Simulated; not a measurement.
Input:

Input:
```yaml
crystal:
  lattice:
    - [2.7332224785, 0.0, 0.0]
    - [-1.3666112393, 2.3670401006, 0.0]
    - [0.0, 0.0, 4.3115342548]
  atoms:
    - { symbol: Os, position: [0.3333333333, 0.6666666667, 0.75] }
    - { symbol: Os, position: [0.6666666667, 0.3333333333, 0.25] }
kpoints:
  mp_grid: { grid: [17, 17, 10] }
  band_path:
    path:
      - [[0.0, 0.0, 0.0], [0.5, 0.0, 0.0], [0.3333333333, 0.3333333333, 0.0], [0.0, 0.0, 0.0], [0.0, 0.0, 0.5], [0.5, 0.0, 0.5], [0.3333333333, 0.3333333333, 0.5], [0.0, 0.0, 0.5]]  # Γ-M-K-Γ-A-L-H-A
      - [[0.5, 0.0, 0.5], [0.5, 0.0, 0.0]]  # L-M
      - [[0.3333333333, 0.3333333333, 0.5], [0.3333333333, 0.3333333333, 0.0]]  # H-K
    npoints: 12
hamiltonian:
  xc: r2scan
  dispersion: d4
  pseudopotentials: { kind: paw }
scf:
  n_extra_bands: 8
  convergence: { dr2_threshold: 0.0000000001 }
  occupations: { method: gaussian, width: 0.1 }
checkpoint: { write: metal.run }
output:
  forces: true
  stress: true
  eigenvalues: true
  cutoff_correction: 700 eV
  dos:
    e_range: [-15.0, 12.0]
    de: 0.05
    nscf_kmesh: { grid: [26, 26, 15] }
    projected: { site_lists: { cell: [Os] } }
```

Output (shortened):

```
Pseudopotential: Os, paw, valence charge 16
Functional definition: r2SCAN
Crystal: 2 atoms, lattice volume = 27.894 Å³
Basis set: ecut = 500 eV, 687 PW (Γ), exchange–correlation on 80×80×128 points (64 copies of the dense FFT grid, shifted against one another)
Bands: 24, of which v1, the nominal top of the filled ones, is band 16 counted from 1 (15 counted from 0)
Symmetry: 24 space group operations
Space group: P63/mmc (ITA 194), of the structure as read, at distance tolerance 3.0e-5 Å
k-points: 198 of 2890
SCF iter   1: F=—  HF=-22795.645032 eV  |F-HF|=—  |Δ(HF+E_count)|=         —  Δρ=1.06e-2  dr2=5.86e-3  dr2_τ=4.00e-2  ethr=1.77e-3  ⟨swp⟩=5.1  Hψ=21386  notcnv=0  defer=48
preconditioner: auto → none
SCF iter   2: F=—  HF=-22795.696636 eV  |F-HF|=—  |Δ(HF+E_count)|=   5.16e-2  Δρ=6.57e-3  dr2=2.42e-3  dr2_τ=5.74e-4  ethr=1.83e-5  ⟨swp⟩=2.0  Hψ=8466  notcnv=0  defer=567
SCF iter   3: F=—  HF=-22795.703309 eV  |F-HF|=—  |Δ(HF+E_count)|=   6.67e-3  Δρ=8.58e-4  dr2=1.51e-4  dr2_τ=2.38e-5  ethr=7.56e-6  ⟨swp⟩=2.9  Hψ=7389  notcnv=0  defer=567
SCF iter   4: F=—  HF=-22795.703437 eV  |F-HF|=—  |Δ(HF+E_count)|=   1.28e-4  Δρ=4.21e-4  dr2=2.61e-5  dr2_τ=3.82e-6  ethr=4.73e-7  ⟨swp⟩=2.0  Hψ=5759  notcnv=0  defer=567
SCF iter   5: F=—  HF=-22795.703510 eV  |F-HF|=—  |Δ(HF+E_count)|=   7.38e-5  Δρ=1.71e-4  dr2=5.75e-6  dr2_τ=8.48e-7  ethr=8.17e-8  ⟨swp⟩=2.0  Hψ=5756  notcnv=0  defer=567
SCF iter   6: F=—  HF=-22795.703519 eV  |F-HF|=—  |Δ(HF+E_count)|=   8.80e-6  Δρ=1.90e-5  dr2=5.61e-8  dr2_τ=4.22e-9  ethr=1.80e-8  ⟨swp⟩=2.5  Hψ=6443  notcnv=0  defer=567
SCF iter   7: F=—  HF=-22795.703516 eV  |F-HF|=—  |Δ(HF+E_count)|=   3.15e-6  Δρ=5.66e-6  dr2=5.37e-9  dr2_τ=3.89e-10  ethr=1.75e-10  ⟨swp⟩=2.0  Hψ=6127  notcnv=0  defer=567
SCF iter   8: F=—  HF=-22795.703516 eV  |F-HF|=—  |Δ(HF+E_count)|=   9.27e-9  Δρ=1.56e-6  dr2=4.15e-10  dr2_τ=3.39e-11  ethr=1.68e-11  ⟨swp⟩=2.0  Hψ=5835  notcnv=0  defer=567
SCF iter   9: F=-22795.703516 eV  HF=-22795.703516 eV  |F-HF|=7.28e-12  |Δ(HF+E_count)|=  6.18e-10  Δρ=3.45e-7  dr2=2.03e-11  dr2_τ=1.69e-12  ethr=1.00e-12  ⟨swp⟩=8.8  Hψ=19819  notcnv=0
SCF 1 converged in 9 iterations: F = -22795.703516 eV  dr2 = 2.03e-11
NSCF: frozen V_eff on 111 k-points
NSCF: frozen V_eff on 560 k-points
SCF converged after 9 iterations
Free energy (F): -22795.703516 eV
Harris-Foulkes:  -22795.703516 eV  (|F-HF|=7.28e-12)
Internal energy: -22795.696958 eV  (E = F + TS)
E sigma→0 (E₀):  -22795.700237 eV
Entropy (-TS):   -0.006559 eV (-3.279 meV/atom)
Estimated correction to a cutoff of 700 eV: -0.004896 eV
Fermi energy:    25.969965 eV
--- Per-component energies (eV) ---
  E_band       = -161.594051
  E_kinetic    = 1126.350683
  E_local      = -1563.327678  (includes V_loc(G=0)·N_el)
  E_nonlocal   = -2.709816
  E_hartree    = 651.791898
  E_xc         = -506.223821
  E_vxc        = -628.792403  (∫ρ·V_xc dr)
  E_paw        = -18078.119568  (= ΣΔE_a)
  E_vpaw       = -433.406837  (= ΣTr[D̂ρ^β])
  E_aug_tail   = -0.000300  (compensation charges beyond the density's cutoff)
  E_vtau       = 36.708393  (kinetic-family band-sum trace: ∫τ·v_τ [+ j·A + Jᵃ·Aᵃ] dr)
  E_ewald      = -4422.249155
  E_disp       = -0.439174  (pairwise vdW)
  E_core_change = -0.770026  (= ΣΔE_core)
  E_smearing   = -0.006559  (= −TS)
  E_closure    = 0.000000  (closes the sum)
  Σ components = -22795.703516   (vs F -22795.703516, Δ=0.00e0)
  [band-id]    e_kinetic+e_local+e_nonlocal+2·e_hartree+e_vxc+e_vpaw+e_augmentation_tail+e_vtau = -161.594162   (vs E_band -161.594051, Δ=-1.11e-4)
--- Forces (eV/Å), atoms counted from 1 ---
  atom   1  Os     0.00000000     0.00000000     0.00000000
  atom   2  Os     0.00000000     0.00000000     0.00000000
  max |Σ_I F_I| component: 1.85e-17 eV/Å
--- Stress (GPa, compression-positive) ---
       -0.003193       0.000000       0.000000
        0.000000      -0.003193       0.000000
        0.000000       0.000000      -0.001399
  P = ⅓ Tr σ = -0.0026 GPa (-0.026 kbar)
--- Band table (eV; the first three rows and the last of 198) ---
  k-point 0: bands = ["-62.7586", "-62.6240", "-22.1882", "-21.1771", "-21.1771", "-20.9830", "-20.9830", "-20.9152", "14.4432", "17.7377", "22.7158", "22.7158", "23.0118", "23.5922", "23.5922", "24.2437", "24.2437", "25.9090", "27.6739", "27.6739", …
  k-point 1: bands = ["-62.7553", "-62.6273", "-22.1590", "-21.1724", "-21.1724", "-20.9878", "-20.9878", "-20.9484", "14.5759", "17.7567", "22.6280", "22.6280", "22.9336", "23.5046", "23.5046", "24.4493", "24.4493", "25.4810", "27.6930", "27.6930", …
  k-point 2: bands = ["-62.7458", "-62.6369", "-22.0734", "-21.1587", "-21.1587", "-21.0442", "-21.0017", "-21.0017", "14.9616", "17.7902", "22.4744", "22.4744", "22.7212", "23.2782", "23.2782", "24.4800", "24.9458", "24.9458", "27.7021", "27.7021", …
  k-point 197: bands = ["-62.6171", "-62.6171", "-21.9390", "-21.9390", "-21.6289", "-21.6289", "-21.1422", "-21.1422", "19.6745", "19.6745", "20.7867", "20.7867", "22.2679", "22.2679", "24.4877", "24.4877", "27.6691", "27.6691", "34.2622", "34.2622", …
```

Cost: about 34 core-seconds (a rough figure) on shared cores.

Space group P6_3/mmc (hcp (Mg type)). The cell was relaxed with r²SCAN+D4 under the symmetry of its start. The run is not spin-polarised. The pairwise dispersion correction was not fitted to metals. Spin–orbit coupling is left out wherever it is not named.

Potentials: the later of the program's two PAW sets.

The program is a plane-wave DFT code.
